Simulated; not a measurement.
An elastic tensor (GPa, Voigt order, standard axes) from DFT-PBEsol with PAW potentials:

|  | 1 | 2 | 3 | 4 | 5 | 6 |
|---|---|---|---|---|---|---|
| 1 | 129 | 39.3 | 34.2 | 4.5 | -8.6 | 0.0 |
| 2 | 39.3 | 129 | 34.2 | -4.5 | 8.6 | 0.0 |
| 3 | 34.2 | 34.2 | 105 | 0.0 | 0.0 | 0.0 |
| 4 | 4.5 | -4.5 | 0.0 | 44.8 | 0.0 | 8.6 |
| 5 | -8.6 | 8.6 | 0.0 | 0.0 | 44.8 | 4.5 |
| 6 | 0.0 | 0.0 | 0.0 | 8.6 | 4.5 | 45.0 |

Problem. Which compound is it?
A. CsGeI3, R3m (Cs on 3a, Ge on 3a, I on 9b)
B. Ge, R-3 (Ge on 6c, Ge on 18f)
C. NiO, nearly rock salt
D. CsGeI3, R3m (I on 9b, Cs on 3a, Ge on 3a)

Solution. B, Ge, R-3 (Ge on 6c, Ge on 18f)

The workflow started from a Materials Project entry (that database holds measured and hypothetical structures alike); the Crystallography Open Database copy checked does not list it. It is not the phase usual at ambient conditions (space group No. 227). Symmetry was held in the PBEsol relaxation; its stability against distortions is not shown here. As this level gives no gap, shear constants depend on the k-mesh and smearing (Fermi–Dirac, 0.1 eV here).

Potentials: the later of the program's two PAW sets.
